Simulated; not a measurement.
**What DFT gives for AgBr**

```
Ag Br
1.0
     0.00000    2.80990    2.80990
     2.80990    0.00000    2.80990
     2.80990    2.80990    0.00000
Ag Br
1 1
Direct
  0.00000 0.00000 0.00000
  0.50000 0.50000 0.50000
```

Level: PBE, no spin polarisation; 420 eV; 8×8×8 Γ-centred mesh; gaussian occupations (width 0.0229 eV); the program, fixed geometry.

Task: What is the formation energy?

Result: -0.27 eV an atom against the elements' usual phases (free molecules for gases, crystals otherwise, with no correction for O₂ or N₂), so it is bound against them; other compounds may still compete. Relaxing would lower it.

Task: Describe some of the short contacts.

Result: Ag–Br at 2.81 Å: least valence density 0.25 e/Å³ and ELF 0.14 there. Both are smooth PAW fields, read partly inside the augmentation spheres.

Task: Is the cell too large or too small?

Result: The pressure is 6.1 GPa (compression positive), so with the atoms held at these fractions the cell would first expand.

Task: Metal or insulator? Give the gap.

Result: The gap is 0.67 eV, indirect (the least direct gap found is 2.84 eV).

Task: How is the charge shared?

Result: Bader charges in e: Ag +0.46, Br -0.46. In the mean Ag gives up most and Br takes most.

Origin: a known structure type with other elements, at an estimated volume, so it need not be a known compound.

Timing: the run behind this (2 atoms in its input) took 20 s of wall time on one thread (processor not recorded). The program was a development build.
